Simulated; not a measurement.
# Predicting ε∞ from gap

The table holds gap and ε∞ of 7 crystals, one entry left out.

Where the numbers come from: gap: HSE06, on its own or a semilocal cell; ε∞: LDA, linear response, mean over directions (which differ by under 30 %). Cells of the HSE06 gaps: its own cell for MgF2, MgO, SrF2, NaBr, BaF2; the r²SCAN cell for GaAlN2 (P3m1, hP4); the PBEsol cell for Ga3AlN4 (Pm, mP8).

Runs started from generated or typed cells of the structure named: MgO. No claim is made that these are known or stable phases: GaAlN2 (P3m1, hP4); Ga3AlN4 (Pm, mP8). Spin–orbit coupling is left out unless named; in separate runs it moves the gap by NaBr −0.17 eV (r²SCAN); it moves the gap of GaAlN2 (P3m1, hP4), SrF2, Ga3AlN4 (Pm, mP8), BaF2 by under 0.05 eV.

```csv
crystal,E_g (eV),ε∞
MgF2 (rutile),9.40,2.06
"GaAlN2 (P3m1, hP4)",4.21,5.03
MgO (rock salt),6.56,3.18
SrF2 (fluorite),8.96,2.33
NaBr (rock salt),5.34,…
"Ga3AlN4 (Pm, mP8)",3.71,5.34
BaF2 (fluorite),8.74,2.47
```

Fit ln(ε∞) = c + k × ln(gap) by least squares to the 6 complete rows, with the units of the table, and predict the withheld value.

Logarithms (x, y): MgF2 (2.241, 0.723); GaAlN2 (P3m1, hP4) (1.437, 1.615); MgO (1.881, 1.157); SrF2 (2.193, 0.846); Ga3AlN4 (Pm, mP8) (1.311, 1.675); BaF2 (2.168, 0.904). Means: x̄ = 1.872, ȳ = 1.153. Sums of products about the means: Sxx = 0.8308, Sxy = −0.8247. Slope k = −0.8247/0.8308 = −0.993; intercept c = 1.153 − (−0.993) × 1.872 = 3.012; r² = 0.99. For NaBr, x = 1.675, so y = 3.012 + (−0.993) × 1.675 = 1.349 and ε∞ = e^(1.349) = 3.85.

The calculation gives 3.06, 21 % below the estimate. The fitted rows scatter by 5 % (standard error of the fit), so this miss is over twice the scatter, in the logarithm; the row farthest from the line is MgF2. The usual reason for the trend: the electronic response sums transitions across the gap, so it shrinks as the gap widens. The line is a summary of these rows, no law.

HSE06 gaps come from coarse meshes and special points. Where several phases of a formula are at hand, those over 0.1 eV/atom above the lowest were not drawn (by r²SCAN where it compared them, else by the largest value; a layered or molecular lowest phase counts only with a dispersion term); other phases could lie lower still. Crystals of Pb, Bi, Tl or Hg, those whose gap spin–orbit coupling moves by over 0.3 eV, and those of Te, I or Sb with no such test at hand were not drawn. The rows are a sample with a lean to familiar crystals, kept because the fitted rows follow a line with r² over 0.75 in the expected sense, which many samples do not; the withheld row is never an end of the range. Limits of the draw: gap over 3.5 eV, ε₀ under 150; for ε, a gap over 0.5 eV at its level, values under 300, no layered crystals; no unfamiliar magnets, and cubic perovskites only if shown or known to be stable. As a rule kept out of such tables: 4f compounds, open-shell compounds run without a Hubbard term, cells found unstable in the tests at hand, cells close to a higher symmetry, and runs set to a pressure or over 12 % in volume from the crystal's fullest run.
